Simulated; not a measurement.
Input file for the program:

Input:
```yaml
crystal:
  lattice:
    - [0.0, 2.1267948273, 2.1267948273]
    - [2.1267948273, 0.0, 2.1267948273]
    - [2.1267948273, 2.1267948273, 0.0]
  atoms:
    - { symbol: Mg, position: [0.0, 0.0, 0.0] }
    - { symbol: O, position: [0.5, 0.5, 0.5] }
kpoints:
  mp_grid: { grid: [11, 11, 11] }
  band_path:
    path:
      - [[0.0, 0.0, 0.0], [0.5, 0.0, 0.5], [0.625, 0.25, 0.625]]  # Γ-X-U
      - [[0.375, 0.375, 0.75], [0.0, 0.0, 0.0], [0.5, 0.5, 0.5], [0.5, 0.25, 0.75], [0.5, 0.0, 0.5]]  # K-Γ-L-W-X
      - [VBM, CBM]
    npoints: 18
basis: { xc_grid: 2 }
hamiltonian:
  xc: pbe
  pseudopotentials: { kind: paw }
scf:
  n_extra_bands: 8
  convergence: { dr2_threshold: 0.0000000001 }
  occupations: { method: fixed }
checkpoint: { write: static.run }
output:
  forces: true
  stress: true
  eigenvalues: true
  cutoff_correction: 700 eV
  dos:
    e_range: [-15.0, 12.0]
    de: 0.05
    nscf_kmesh: { grid: [17, 17, 17] }
    projected: { site_lists: { cell: [Mg, O] } }
```

Output (shortened):

```
Pseudopotential: Mg, paw, valence charge 10
Pseudopotential: O, paw, valence charge 6
Functional definition: PBE
Crystal: 2 atoms, lattice volume = 19.240 Å³
Basis set: ecut = 420 eV, 339 PW (Γ), exchange–correlation on 48×48×48 points (8 copies of the dense FFT grid, shifted against one another)
Bands: 16, of which v1, the nominal top of the filled ones, is band 8 counted from 1 (7 counted from 0)
Symmetry: 48 space group operations
Space group: Fm-3m (ITA 225), of the structure as read, at distance tolerance 2.7e-5 Å
k-points: 56 of 1331
SCF iter   1: F=—  HF=-2494.138964 eV  |F-HF|=—  |Δ(HF+E_count)|=         —  Δρ=7.18e-4  dr2=4.42e-5  ethr=1.77e-3  ⟨swp⟩=4.6  Hψ=4143  notcnv=0  defer=307
preconditioner: auto → none
SCF iter   2: F=—  HF=-2494.138900 eV  |F-HF|=—  |Δ(HF+E_count)|=   6.33e-5  Δρ=6.87e-4  dr2=6.06e-5  ethr=2.76e-7  ⟨swp⟩=2.7  Hψ=1927  notcnv=0  defer=334
SCF iter   3: F=—  HF=-2494.138902 eV  |F-HF|=—  |Δ(HF+E_count)|=   2.29e-6  Δρ=2.54e-4  dr2=5.10e-6  ethr=2.76e-7  ⟨swp⟩=2.0  Hψ=883  notcnv=0  defer=295
SCF iter   4: F=—  HF=-2494.138926 eV  |F-HF|=—  |Δ(HF+E_count)|=   2.39e-5  Δρ=8.00e-5  dr2=7.99e-7  ethr=3.19e-8  ⟨swp⟩=2.0  Hψ=985  notcnv=0  defer=187
SCF iter   5: F=—  HF=-2494.138925 eV  |F-HF|=—  |Δ(HF+E_count)|=   1.22e-6  Δρ=4.87e-5  dr2=3.38e-7  ethr=5.00e-9  ⟨swp⟩=1.0  Hψ=761  notcnv=0  defer=135
SCF iter   6: F=—  HF=-2494.138925 eV  |F-HF|=—  |Δ(HF+E_count)|=   8.05e-8  Δρ=1.67e-5  dr2=4.09e-8  ethr=2.11e-9  ⟨swp⟩=1.4  Hψ=824  notcnv=0  defer=135
SCF iter   7: F=—  HF=-2494.138925 eV  |F-HF|=—  |Δ(HF+E_count)|=   1.06e-8  Δρ=4.64e-6  dr2=3.21e-9  ethr=2.56e-10  ⟨swp⟩=1.9  Hψ=884  notcnv=0  defer=135
SCF iter   8: F=-2494.138925 eV  HF=-2494.138925 eV  |F-HF|=6.64e-11  |Δ(HF+E_count)|=  8.72e-10  Δρ=7.39e-7  dr2=8.15e-11  ethr=1.00e-12  ⟨swp⟩=8.2  Hψ=4582  notcnv=0
SCF 1 converged in 8 iterations: F = -2494.138925 eV  dr2 = 8.15e-11
NSCF: frozen V_eff on 16 k-points
NSCF: frozen V_eff on 14 k-points
NSCF: frozen V_eff on 2 k-points
NSCF: frozen V_eff on 2 k-points
NSCF: frozen V_eff on 2 k-points
NSCF: frozen V_eff on 2 k-points
NSCF: frozen V_eff on 2 k-points
NSCF: frozen V_eff on 129 k-points
NSCF: frozen V_eff on 165 k-points
SCF converged after 8 iterations
Free energy (F): -2494.138925 eV
Harris-Foulkes:  -2494.138925 eV  (|F-HF|=6.64e-11)
Internal energy: -2494.138925 eV  (E = F + TS)
E sigma→0 (E₀):  -2494.138925 eV
Estimated correction to a cutoff of 700 eV: -0.006306 eV
Fermi energy:    7.775517 eV
--- Per-component energies (eV) ---
  E_band       = -298.628669
  E_kinetic    = 255.008560
  E_local      = -1620.900224  (includes V_loc(G=0)·N_el)
  E_nonlocal   = 142.755155
  E_hartree    = 560.941755
  E_xc         = -105.024346
  E_vxc        = -134.568322  (∫ρ·V_xc dr)
  E_paw        = -450.143650  (= ΣΔE_a)
  E_vpaw       = -62.809631  (= ΣTr[D̂ρ^β])
  E_aug_tail   = 0.002471  (compensation charges beyond the density's cutoff)
  E_ewald      = -1276.778647
  E_smearing   =  0.000000  (= −TS)
  E_closure    = 0.000000  (closes the sum)
  Σ components = -2494.138925   (vs F -2494.138925, Δ=0.00e0)
  [band-id]    e_kinetic+e_local+e_nonlocal+2·e_hartree+e_vxc+e_vpaw+e_augmentation_tail = -298.628480   (vs E_band -298.628669, Δ=1.89e-4)
--- Forces (eV/Å), atoms counted from 1 ---
  atom   1  Mg     0.00000000     0.00000000     0.00000000
  atom   2  O      0.00000000     0.00000000     0.00000000
  max |Σ_I F_I| component: 0.0 eV/Å
--- Stress (GPa, compression-positive) ---
        0.022934       0.000000       0.000000
        0.000000       0.022934       0.000000
        0.000000       0.000000       0.022934
  P = ⅓ Tr σ = 0.0229 GPa (0.229 kbar)
--- Band table (eV; the first three rows and the last of 56) ---
  k-point 0: bands = ["-64.6263", "-31.3508", "-31.3508", "-31.3508", "-9.3304", "7.7755", "7.7755", "7.7755", "12.2376", "23.4267", "23.4267", "23.4267", "27.2117", "28.9898", "28.9898", "31.4929"]
  k-point 1: bands = ["-64.6257", "-31.3569", "-31.3514", "-31.3514", "-9.2446", "7.2295", "7.7217", "7.7217", "12.7717", "22.3387", "23.6175", "23.6175", "28.3268", "28.3268", "28.6231", "31.4902"]
  k-point 2: bands = ["-64.6241", "-31.3733", "-31.3531", "-31.3531", "-9.0056", "6.0881", "7.5830", "7.5830", "13.8484", "20.8876", "24.0314", "24.0314", "27.5974", "27.5974", "29.6227", "32.9697"]
  k-point 55: bands = ["-64.6164", "-31.3982", "-31.3952", "-31.3759", "-7.8278", "4.7927", "4.9926", "6.2035", "18.8396", "19.4806", "19.6081", "23.2205", "28.5463", "29.9230", "33.8446", "36.1089"]
```

Cost: about 5 core-seconds (a rough figure) on shared cores.

The PBE relaxation kept the symmetry of its start.

Potentials: the later of the program's two PAW sets.

The program is a plane-wave DFT code.
